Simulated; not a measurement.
Input:

Input:
```yaml
crystal:
  lattice:
    - [5.3099978808, 0.0, 0.0]
    - [-2.6549989404, 4.5985930588, 0.0]
    - [0.0, 0.0, 3.2]
  atoms:
    - { symbol: Zr, position: [0.0, 0.0, 0.0] }
    - { symbol: Zr, position: [0.3333333333, 0.6666666667, 0.5] }
    - { symbol: Zr, position: [0.6666666667, 0.3333333333, 0.5] }
    - { symbol: O, position: [0.39239, 0.0, 0.0] }
    - { symbol: O, position: [0.60761, 0.60761, 0.0] }
    - { symbol: O, position: [0.0, 0.39239, 0.0] }
kpoints:
  mp_grid: { grid: [5, 5, 8] }
basis: { xc_grid: 2 }
hamiltonian:
  xc: pbesol
  pseudopotentials: { paw: { folder: ./paw }, kind: paw }
scf:
  occupations: { method: gaussian, width: 0.05 }
relax:
  f_tol: 0.02
  max_steps: 150
  cell: {}
output: { eigenvalues: true }
```

Output (shortened):

```
Pseudopotential: Zr, paw, valence charge 12
Pseudopotential: O, paw, valence charge 6
Functional definition: PBEsol
Crystal: 6 atoms, lattice volume = 78.139 Å³
Basis set: ecut = 420 eV, 1529 PW (Γ), exchange–correlation on 72×72×48 points (8 copies of the dense FFT grid, shifted against one another)
Bands: 33, of which v1, the nominal top of the filled ones, is band 27 counted from 1 (26 counted from 0)
Symmetry: 12 space group operations
Space group: P-62m (ITA 189), of the structure as read, at distance tolerance 4.3e-5 Å
k-points: 25 of 200 (time reversal used)
SCF 1 converged in 8 iterations: F = -14077.446415 eV  dr2 = 7.05e-8
relax step   1: F+E_penalty+E_count = -14077.44641468 eV  Δ(F+E_penalty+E_count) = +0.000e0 eV  max|allowed force component| = 8.486e-1 eV/Å  Δτ_max = 0.0000 Å  P = -5.062 GPa  Ω = 78.139 Å³  (8 SCF iters, dr2 threshold 1.00e-7 eV, accepted)
Crystal: 6 atoms, lattice volume = 74.218 Å³
Basis set: ecut = 420 eV, 1421 PW (Γ), exchange–correlation on 72×72×48 points (8 copies of the dense FFT grid, shifted against one another)
the search or the solves at the SCF's close seem to have found levels that the self-consistency loop had missed (the run counts 1) …
SCF 2 converged in 6 iterations: F = -14077.556791 eV  dr2 = 3.50e-7
relax step   2: F+E_penalty+E_count = -14077.55679062 eV  Δ(F+E_penalty+E_count) = -1.104e-1 eV  max|allowed force component| = 1.979e-1 eV/Å  Δτ_max = 0.0718 Å  P = +4.121 GPa  Ω = 74.218 Å³  energy of the carried Pulay correction = +7.127e-3 eV  (6 SCF …
Crystal: 6 atoms, lattice volume = 75.464 Å³
Basis set: ecut = 420 eV, 1493 PW (Γ), exchange–correlation on 72×72×48 points (8 copies of the dense FFT grid, shifted against one another)
SCF 3 converged in 6 iterations: F = -14077.585772 eV  dr2 = 6.05e-8
relax step   3: F+E_penalty+E_count = -14077.58577213 eV  Δ(F+E_penalty+E_count) = -2.898e-2 eV  max|allowed force component| = 9.697e-2 eV/Å  Δτ_max = 0.0046 Å  P = +0.438 GPa  Ω = 75.464 Å³  energy of the carried Pulay correction = +4.822e-3 eV  (6 SCF …
Crystal: 6 atoms, lattice volume = 75.571 Å³
SCF 4 converged in 5 iterations: F = -14077.587177 eV  dr2 = 1.12e-7
relax step   4: F+E_penalty+E_count = -14077.58717725 eV  Δ(F+E_penalty+E_count) = -1.405e-3 eV  max|allowed force component| = 1.988e-2 eV/Å  Δτ_max = 0.0044 Å  P = +0.059 GPa  Ω = 75.571 Å³  energy of the carried Pulay correction = +4.627e-3 eV  (5 SCF …
Crystal: 6 atoms, lattice volume = 75.591 Å³
SCF 5 converged in 4 iterations: F = -14077.587208 eV  dr2 = 4.98e-8
relax step   5: F+E_penalty+E_count = -14077.58720750 eV  Δ(F+E_penalty+E_count) = -3.025e-5 eV  max|allowed force component| = 5.868e-3 eV/Å  Δτ_max = 0.0026 Å  P = -0.062 GPa  Ω = 75.591 Å³  energy of the carried Pulay correction = +4.590e-3 eV  (4 SCF …
Crystal: 6 atoms, lattice volume = 75.576 Å³
SCF 6 converged in 4 iterations: F = -14077.587250 eV  dr2 = 2.84e-9
relax step   6: F+E_penalty+E_count = -14077.58724999 eV  Δ(F+E_penalty+E_count) = -4.249e-5 eV  max|allowed force component| = 2.450e-5 eV/Å  Δτ_max = 0.0006 Å  P = -0.001 GPa  Ω = 75.576 Å³  energy of the carried Pulay correction = +4.618e-3 eV  (4 SCF …
Crystal: 6 atoms, lattice volume = 75.576 Å³
SCF 7 converged in 6 iterations: F = -14077.583388 eV  dr2 = 7.46e-12
relax step   7: F+E_penalty+E_count = -14077.58338801 eV  Δ(F+E_penalty+E_count) = +3.862e-3 eV  max|allowed force component| = 1.532e-4 eV/Å  Δτ_max = 0.0000 Å  P = -0.097 GPa  Ω = 75.576 Å³  stress off target by 1.05e-1 GPa  SCF on the basis re-selected at …
Crystal: 6 atoms, lattice volume = 75.543 Å³
SCF 8 converged in 4 iterations: F = -14077.583459 eV  dr2 = 1.11e-9
relax step   8: F+E_penalty+E_count = -14077.58345872 eV  Δ(F+E_penalty+E_count) = -7.071e-5 eV  max|allowed force component| = 1.061e-4 eV/Å  Δτ_max = 0.0001 Å  P = -0.002 GPa  Ω = 75.543 Å³  energy of the carried Pulay correction = +6.050e-5 eV  (4 SCF …
Crystal: 6 atoms, lattice volume = 75.543 Å³
SCF 9 converged in 4 iterations: F = -14077.583391 eV  dr2 = 1.23e-11
relax step   9: F+E_penalty+E_count = -14077.58339129 eV  Δ(F+E_penalty+E_count) = +6.743e-5 eV  max|allowed force component| = 1.025e-4 eV/Å  Δτ_max = 0.0000 Å  P = -0.003 GPa  Ω = 75.543 Å³  stress off target by 3.55e-3 GPa  SCF on the basis re-selected at …
SCF converged after 4 iterations
Stability not checked: this state was not tested for a lower state beside it, because too few of the mixer's solves of this state at the end of the SCF gave a …
Free energy (F): -14077.583391 eV
Harris-Foulkes:  -14077.583391 eV  (|F-HF|=3.64e-12)
Internal energy: -14077.582619 eV  (E = F + TS)
E sigma→0 (E₀):  -14077.583005 eV
Entropy (-TS):   -0.000773 eV (-0.129 meV/atom)
Fermi energy:    16.950263 eV
--- Per-component energies (eV) ---
  E_band       = -149.385896
  E_kinetic    = 1464.410319
  E_local      = -2381.049273  (includes V_loc(G=0)·N_el)
  E_nonlocal   = 384.833780
  E_hartree    = 812.484761
  E_xc         = -678.539959
  E_vxc        = -826.779582  (∫ρ·V_xc dr)
  E_paw        = -9200.223676  (= ΣΔE_a)
  E_vpaw       = -415.772861  (= ΣTr[D̂ρ^β])
  E_aug_tail   = 0.002229  (compensation charges beyond the density's cutoff)
  E_ewald      = -4480.103826
  E_core_change = 0.603027  (= ΣΔE_core)
  E_smearing   = -0.000773  (= −TS)
  E_closure    =  0.000000  (closes the sum)
  Σ components = -14077.583391   (vs F -14077.583391, Δ=0.00e0)
--- Forces (eV/Å), atoms counted from 1 ---
  atom   1  Zr     0.00000000     0.00000000     0.00000000
  atom   2  Zr     0.00000000     0.00000000     0.00000000
  atom   3  Zr     0.00000000     0.00000000     0.00000000
  atom   4  O      0.00010252     0.00000000     0.00000000
  atom   5  O     -0.00005126    -0.00008879     0.00000000
  atom   6  O     -0.00005126     0.00008879     0.00000000
  max |Σ_I F_I| component: 1.67e-16 eV/Å
--- Stress (GPa, compression-positive) ---
       -0.003551       0.000000       0.000000
        0.000000      -0.003551       0.000000
        0.000000       0.000000      -0.003015
  P = ⅓ Tr σ = -0.0034 GPa (-0.034 kbar)
--- Band table (eV; the first three rows and the last of 25) ---
  k-point 0: bands = ["-33.0820", "-32.9245", "-32.5623", "-11.7721", "-11.7721", "-11.1763", "-11.1763", "-11.0433", "-10.8211", "-10.6417", "-10.6417", "-10.1360", "-4.6944", "-3.0097", "-3.0097", "7.6677", "9.6043", "9.6043", "9.8157", "9.8157", "10.4806", …
  k-point 1: bands = ["-33.0702", "-32.9148", "-32.5553", "-11.7211", "-11.7211", "-11.2439", "-11.1506", "-11.1506", "-10.9366", "-10.6494", "-10.6494", "-10.2270", "-4.4448", "-3.1255", "-3.1255", "8.0119", "9.4094", "9.4094", "9.9305", "9.9305", "10.5652", …
  k-point 2: bands = ["-33.0415", "-32.8915", "-32.5383", "-11.6825", "-11.5906", "-11.5906", "-11.2057", "-11.0833", "-11.0833", "-10.6765", "-10.6765", "-10.4378", "-3.8839", "-3.4058", "-3.4058", "8.8652", "9.1444", "9.1444", "9.6218", "9.8506", "9.8506", …
  k-point 24: bands = ["-32.9444", "-32.9151", "-32.5141", "-12.0934", "-11.9004", "-11.4887", "-11.1813", "-10.9901", "-10.8941", "-10.8187", "-10.6890", "-10.6604", "-4.0347", "-3.3941", "-3.1650", "8.8181", "8.8658", "9.0366", "9.2050", "9.6785", "9.7308", …
--- Relaxed structure (7 steps of the walk, 7 accepted, 2 SCFs on fresh bases) ---
  F+E_penalty+E_count = -14077.58339129 eV   max|allowed force component| = 1.025e-4 eV/Å   (the final SCF, on the basis selected at the relaxed cell)
  cell:  # Å, volume = 75.5429 Å³
    - [5.256906304348867, 0.0, 0.0]
    - [-2.6284531521744334, 4.552614404880689, 0.0]
    - [0.0, 0.0, 3.1564757629026823]
  atoms:
    - { symbol: Zr, position: [-6.648863895478354e-19, 0.0, 0.0] }
    - { symbol: Zr, position: [0.33333333333333326, 0.6666666666666666, 0.49999999999999994] }
    - { symbol: Zr, position: [0.6666666666666666, 0.33333333333333326, 0.49999999999999994] }
    - { symbol: O, position: [0.40627096632457105, 0.0, 0.0] }
    - { symbol: O, position: [0.593729033675429, 0.593729033675429, 0.0] }
    - { symbol: O, position: [-8.326672684688674e-17, 0.4062709663245709, 0.0] }
```

Cost: very roughly 40 core-seconds on shared cores.

The start of the workflow was typed in or built on a structure type; neither database checked (COD, Materials Project) lists it. COD files the formula under space group No. 225. Its standing as an ambient phase is unchecked. The cell was relaxed with PBEsol under the symmetry of its start; its stability against distortions is not shown here. The run is not spin-polarised. Spin–orbit coupling is left out wherever it is not named.

Potentials: the earlier of the program's two PAW sets. The files were generated under PBE; for other functionals the program regenerates the frozen cores, and for LDA and PBEsol the local potential too.

The program is a plane-wave DFT code.
